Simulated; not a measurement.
SrGeO3 in space group C2/c (No. 15; Pearson symbol mS60) at seven volumes, DFT-PBEsol with PAW potentials, shape and atoms relaxed at each. One row is withheld.

```
V (Å³/atom)  P (GPa)  gap on the k-mesh (eV)
-----------  -------  ----------------------
14.373          7.63                    3.50
14.847          4.68                    3.49
15.321          2.16                    3.47
15.794          0.00                    3.43
16.268         -1.82                    3.39
16.742             ?                       ?
17.216         -4.66                    3.28
```

**Question.** Fit the shown pressures and predict the withheld one.

**Answer.** Third-order Birch–Murnaghan: P = (3/2)B₀(x^(7/2) − x^(5/2))[1 + (3/4)(B′ − 4)(x − 1)] with x = (V₀/V)^(2/3). Least squares on the six rows gives V₀ = 15.797 Å³/atom, B₀ = 65.60 GPa, B′ = 4.42. At V = 16.742, x = 0.9620 and P = -3.35 GPa. The run itself gave -3.36 GPa.

**Question.** Do the same for the gap.

**Answer.** A parabola in y = ln(V/V₀) gives E_g = 3.43 + (-1.3)y + (-6)y² eV; at y = 0.0581 that is 3.34 eV. The run gave 3.34 eV.

The workflow started from a Materials Project entry (that database holds measured and hypothetical structures alike); the Crystallography Open Database files this formula in space group No. 15, but the cells were not matched. Whether it is the stable phase at ambient conditions was not checked. The PBEsol relaxation kept the symmetry of its start; its stability against distortions is not shown here. Scalar-relativistic: spin–orbit coupling is off unless named, which matters more the heavier the elements.

Potentials: the later of the program's two PAW sets.
